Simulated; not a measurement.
Consider the following.

ZrGe:
```cif
data_Ge4Zr4
_chemical_formula_sum 'Zr4 Ge4'
_space_group_name_H-M_alt 'Pnma'
_space_group_IT_number 62
_space_group_name_Hall '-P 2ac 2n'
_cell_length_a 7.10484
_cell_length_b 3.94670
_cell_length_c 5.42085
_cell_angle_alpha 90.000
_cell_angle_beta 90.000
_cell_angle_gamma 90.000
loop_
_atom_site_label
_atom_site_type_symbol
_atom_site_symmetry_multiplicity
_atom_site_Wyckoff_symbol
_atom_site_fract_x
_atom_site_fract_y
_atom_site_fract_z
_atom_site_occupancy
Zr1 Zr 4 c 0.17806 0.25000 0.63314 1
Ge1 Ge 4 c 0.04746 0.25000 0.15437 1
```

This is the PBE-relaxed structure.

Problem. All from PBE in a plane-wave PAW code, unless another level is named. Estimate the electronic character.

Solution. metallic (no gap).

Problem. What about the formation energy from the elements (no fitted shifts)?

Solution. -0.82 eV/atom.

Problem. Next, the density of states at the Fermi level?

Solution. 0.13 states/eV per atom (mean over ±0.08 eV).

The workflow started from a Materials Project entry (that database holds measured and hypothetical structures alike); the Crystallography Open Database copy checked does not list it. Whether it is the stable phase at ambient conditions was not checked. The PBE relaxation kept the symmetry of its start; whether a distortion lowers the energy is not shown. The run is not spin-polarised. The references are the lowest solids computed at this level, not always the standard phases. Spin–orbit coupling is left out wherever it is not named.

Potentials: the earlier of the program's two PAW sets.
